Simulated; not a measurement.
# Computed properties of Ti3InN

Ti3InN:
```cif
data_InNTi3
_chemical_formula_sum 'Ti3 In1 N1'
_space_group_name_H-M_alt 'P 1'
_space_group_IT_number 1
_cell_length_a 4.14924
_cell_length_b 4.14924
_cell_length_c 4.14924
_cell_angle_alpha 90.000
_cell_angle_beta 90.000
_cell_angle_gamma 90.000
loop_
_space_group_symop_operation_xyz
  'x, y, z'
loop_
_atom_site_label
_atom_site_type_symbol
_atom_site_fract_x
_atom_site_fract_y
_atom_site_fract_z
_atom_site_occupancy
Ti1 Ti 0.00000 0.50000 0.50000 1
Ti2 Ti 0.50000 0.00000 0.50000 1
Ti3 Ti 0.50000 0.50000 0.00000 1
In1 In 0.00000 0.00000 0.00000 1
N1 N 0.50000 0.50000 0.50000 1
```

Space group Pm-3m (No. 221), anti-perovskite; conventional cell a = 4.149 Å, b = 4.149 Å, c = 4.149 Å, α = 90.00°, β = 90.00°, γ = 90.00°.

Method: PBEsol (plane waves, PAW). Geometry: relaxed at this level of theory. Other levels are named where they apply.

Cell and energy:

```yaml
volume_per_atom: 14.29 Å³
density: 6.33 g/cm³
Formation energy from the elements (no fitted shifts): -0.98 eV/atom
```

Electronic structure:

```yaml
electronic_character: metallic (no gap)
Density of states at the Fermi level: 0.76 states/eV per atom (mean over ±0.08 eV)
Gap with spin–orbit coupling: none (metallic)
```

Mechanics:

```yaml
Bulk modulus (Birch–Murnaghan fit): 1670 kbar
Pressure derivative B′: 4.2
Elastic constants (relaxed ions, GPa): C11 = 203, C12 = 150, C44 = 53.2
mechanical_stability: stable (all eigenvalues of C positive)
hill_bulk_and_shear_moduli: 168 and 40.1 GPa
Young's modulus: 111 GPa
Poisson's ratio: 0.39
debye_temperature_from_the_elastic_constants: 349 K
```

Phonons:

```yaml
highest_zone_centre_frequency: 603 cm^-1
zone_centre_stability: no imaginary mode at Γ
```

The first step of the workflow began from a Materials Project structure, measured or hypothetical; the Crystallography Open Database copy checked does not list it. Whether it is the stable phase at ambient conditions was not checked. Symmetry was held in the PBEsol relaxation. No spin polarisation was allowed. As this level gives no gap, shear constants depend on the k-mesh and smearing (Fermi–Dirac, 0.1 eV here). As this level gives no gap, phonon frequencies hold no LO–TO term and depend on the k-mesh and smearing (Fermi–Dirac, 0.1 eV here). The references are the lowest solids computed at this level, not always the standard phases (solids in place of the gases). Scalar-relativistic: spin–orbit coupling is off unless named, which matters more the heavier the elements.

Potentials: the later of the program's two PAW sets.
